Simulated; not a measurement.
Consider the following.

IrO2:
```cif
data_Ir2O4
_chemical_formula_sum 'Ir2 O4'
_space_group_name_H-M_alt 'P63/mmc'
_space_group_IT_number 194
_space_group_name_Hall '-P 6c 2c'
_cell_length_a 2.97858
_cell_length_b 2.97858
_cell_length_c 10.16061
_cell_angle_alpha 90.000
_cell_angle_beta 90.000
_cell_angle_gamma 120.000
loop_
_atom_site_label
_atom_site_type_symbol
_atom_site_symmetry_multiplicity
_atom_site_Wyckoff_symbol
_atom_site_fract_x
_atom_site_fract_y
_atom_site_fract_z
_atom_site_occupancy
Ir1 Ir 2 c 0.33333 0.66667 0.25000 1
O1 O 4 f 0.66667 0.33333 0.13177 1
```

This is the PBE-relaxed structure.

Problem. All from PBE (plane waves, PAW), unless another level is named. Give the electronic character.

Solution. metallic (no gap).

Problem. Next, the formation energy from the elements (no fitted shifts)?

Solution. 0.30 eV/atom.

Problem. Next, the density of states at the Fermi level?

Solution. 1.8 states/eV per atom (mean over ±0.08 eV).

Space group P6_3/mmc. The cell is a constructed one: a structure type filled with these elements; neither database checked (COD, Materials Project) lists it. It is not the phase usual at ambient conditions (space group No. 136). The cell was relaxed with PBE under the symmetry of its start; its stability against distortions is not shown here. The run is not spin-polarised. A crystal of weakly bound layers computed without a dispersion correction: the cell and the soft elastic constants depend strongly on that. The references are the lowest solids computed at this level, not always the standard phases (solids in place of the gases). Scalar-relativistic: spin–orbit coupling is off unless named, which matters more the heavier the elements.

Potentials: the later of the program's two PAW sets.
